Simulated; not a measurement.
In DFT-PBEsol with PAW potentials, NbSnS in the tetragonal phase (P4/nmm; Nb on 2c, Sn on 2a, S on 2c) relaxes to a = 3.819 Å, c = 7.672 Å. Its formation energy from the elements is -0.25 eV/atom, with no fitted shifts.

Electronic character: metallic (no gap). The magnetic state found is non-magnetic (starting moments vanished).

The relaxed-ion elastic constants in GPa are C11 = 168, C12 = 129, C13 = 64.2, C33 = 276, C44 = -15.2, C66 = 72.2.

The start of the workflow was typed in or built on a structure type; neither database checked (COD, Materials Project) lists it. Whether it is the stable phase at ambient conditions was not checked. The cell was relaxed with PBEsol under the symmetry of its start. At this level the phase is mechanically unstable. The workflow began spin-polarised and lost its moments. The volume moved by -18 % from the start of the relaxation. As this level gives no gap, shear constants depend on the k-mesh and smearing (Fermi–Dirac, 0.1 eV here). On the denser mesh and wider smearing of the elastic run this cell carries a stress of 0.4 GPa. The references are the lowest solids computed at this level, not always the standard phases. Scalar-relativistic: spin–orbit coupling is off unless named, which matters more the heavier the elements.

Potentials: the later of the program's two PAW sets.
